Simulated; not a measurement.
The cell whose phonons are given is a generated cell of AlCu: the first start was made by placing the elements on the sites of a structure type, and the end was not matched to a known phase here, so it may be hypothetical.

Phonons of a relaxed structure of AlCu by density-functional perturbation theory (low response-accuracy setting, no LO–TO term) at Γ and zone-boundary points with q components 0 or ½ of the primitive reciprocal vectors. These are PBE (plane waves to 420 eV, PAW, scalar-relativistic) values and carry that method's errors. Γ-centred k-mesh 14×14×10, Fermi–Dirac smearing 0.05 eV. The values are rounded to 5 cm⁻¹; in metals and narrow-gap cells they move by 10 % and more with mesh and smearing.

```xyz
4
Lattice="3.2533 0.0000 0.0000 0.0000 3.2533 0.0000 0.0000 0.0000 5.2140" Properties=species:S:1:pos:R:3 pbc="T T T"
Cu     0.0000     1.6267     1.9056
Cu     1.6267     0.0000     3.3084
Al     0.0000     1.6267     4.4475
Al     1.6267     0.0000     0.7665
```

Space group P4/nmm (No. 129), AFLOW prototype AB_tP4_129_c_c (B11, as in TiCu).

```
q                                 wavenumbers (cm⁻¹; i marks imaginary)
-----------  ----------------------------------------------------------
Γ                        0 (×3), 135 (×2), 170, 210 (×2), 280 (×3), 350
X (½, 0, 0)  110 (×2), 135 (×2), 140 (×2), 230 (×2), 235 (×2), 345 (×2)
M (½, ½, 0)  70i (×2), 105 (×2), 150 (×2), 195 (×2), 295 (×2), 310 (×2)
Z (0, 0, ½)   90 (×2), 105 (×2), 140, 170, 210 (×2), 260, 280 (×2), 330
```

It is dynamically unstable: imaginary modes at M (½, ½, 0) (70i cm⁻¹).

Following the mode at M (½, ½, 0) (one member of a degenerate set): The pattern moves Cu by 0.94, Al by 1.00 (largest amplitude of each element, relative to the largest of all) and lowers the symmetry to P-42₁m (No. 113) in a cell of 8 atoms. On relaxation it does not go back: it reaches Pbcm (No. 57), 0.02 eV/atom below the parent; volume -1.2 %.

```cif
data_Al4Cu4
_chemical_formula_sum 'Cu4 Al4'
_space_group_name_H-M_alt 'Pbcm'
_space_group_IT_number 57
_space_group_name_Hall '-P 2c 2b'
_cell_length_a 5.20118
_cell_length_b 4.65157
_cell_length_c 4.50901
_cell_angle_alpha 90.000
_cell_angle_beta 90.000
_cell_angle_gamma 90.000
loop_
_atom_site_label
_atom_site_type_symbol
_atom_site_symmetry_multiplicity
_atom_site_Wyckoff_symbol
_atom_site_fract_x
_atom_site_fract_y
_atom_site_fract_z
_atom_site_occupancy
Cu1 Cu 4 d 0.36294 0.06605 0.25000 1
Al1 Al 4 d 0.14893 0.55943 0.25000 1
```

No spin polarisation in the result.
